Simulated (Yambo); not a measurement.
```
HfZrS4
1.0
    3.63049     0.00000     0.00000
   -1.81524     3.14410     0.00000
    0.00000     0.00000    26.80000
S Zr Hf
4 1 1
Direct
  0.66667   0.33333   0.83834
  0.33333   0.66667   0.94761
  0.66667   0.33333   0.05386
  0.33333   0.66667   0.16166
  0.00000   0.00000   0.89303
  0.00000   0.00000   0.10771
```

The two layers were stacked on one mean lattice constant, in the stacking of the first one's bulk, and relaxed with PBE+D3(BJ) in a cell 26.8 Å high, with the Coulomb interaction truncated along z.

Where are the main features of Im α from RPA with local fields on PBE bands (Yambo; 12×12×1 mesh, 81 bands, 2 Ry local-field block, 0.2 eV broadening; field along x)?

Peaks at 2.5 eV (13), 5.6 eV (8.3), 6.2 eV (8.2), heights in brackets (Å). α is the in-plane polarisability per area of the layer, a length; absorbance is 4πω Im α/c. Structure narrower than a few tenths of an eV can come from the finite k mesh. Convergence of the RPA response with its 12×12×1 mesh was not tested. No excitonic effects at this level. Without spin-orbit coupling, band edges of such heavy elements can be off by tenths of an eV.
